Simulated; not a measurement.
Theory: DFT PBE, scalar-relativistic, plane waves, PAW. Cutoff 420 eV, Γ-centred 4×6×4 mesh (14-atom cell), Gaussian smearing of 0.02 eV, no spin polarisation.

The zero of energy is the elements' standard structures at the same level (H₂, N₂, O₂ as molecules); no fitted shifts are applied.

Question: Find a candidate monoclinic wide-gap insulator with formula HPbNO4, with a gap near 3.3 eV, a formation energy near −0.78 eV/atom and a density near 4.7 g/cm³, in a cell of 14 atoms.

Answer: HPbNO4, space group P2_1 (No. 4). Around H lies 1 O at 0.99 Å; around Pb lie 3 O at 2.40–2.49 Å, 3 O at 2.69–2.94 Å and 2 H at 2.84–2.94 Å; N has 3 O at 1.25–1.29 Å; O on its first site has 1 H at 0.99 Å and 3 Pb at 2.40–2.49 Å; 3 more sites not described.

```
CELL_PARAMETERS angstrom
6.43454 0.00000 0.00000
0.00000 4.11089 0.00000
-3.13838 0.00000 7.72453
ATOMIC_POSITIONS crystal
H 0.29356 0.09662 0.51195
H 0.70644 0.59662 0.48805
Pb 0.98504 0.60504 0.29264
Pb 0.01496 0.10504 0.70736
N 0.59230 0.36587 0.79290
N 0.40770 0.86587 0.20710
O 0.12824 0.09198 0.45672
O 0.41419 0.46190 0.80564
O 0.78042 0.46544 0.89401
O 0.58396 0.16262 0.67325
O 0.87176 0.59198 0.54328
O 0.58581 0.96190 0.19436
O 0.21958 0.96544 0.10599
O 0.41604 0.66262 0.32675
```

| Quantity | Value |
| --- | --- |
| Volume per atom | 14.6 Å³ |
| Density | 4.7 g/cm³ |
| Energy over the elements | −0.782 eV/atom |
| Gap on the 4×6×4 mesh of the 14-atom cell | 3.30 eV |

The structure comes from a generated guess, relaxed at this level; another structure or a mixture of phases may lie lower. The answer needn't be unique; the calculation gave this one.

No dispersion correction is applied, so the spacing and binding between layers, chains or molecules are poorly described. These runs have no spin–orbit coupling, which can matter for Pb. Kohn–Sham gaps at this level usually fall short of measured ones. The missing spin–orbit coupling can work the other way here. With hydrogen, zero-point motion can shift formation energies by some tens of meV/atom. A later test with randomly moved atoms came back to the same energy, though modes that don't fit the test's cell weren't probed.

Wall times with 14 atoms in the input, where recorded: PBE single point, 4 s; PBE cell relaxation, 55 s. They ran on 5 threads of Intel Xeon Platinum 8375C (Ice Lake). Launch command: `dft run input.yaml --threads 5 --pin off --max-ram 17920MiB --backend cpu --events-out ev --progress --plain --runs-dir out`. Each time covers all that its run computed. The hosts were shared, and the program was a development build.
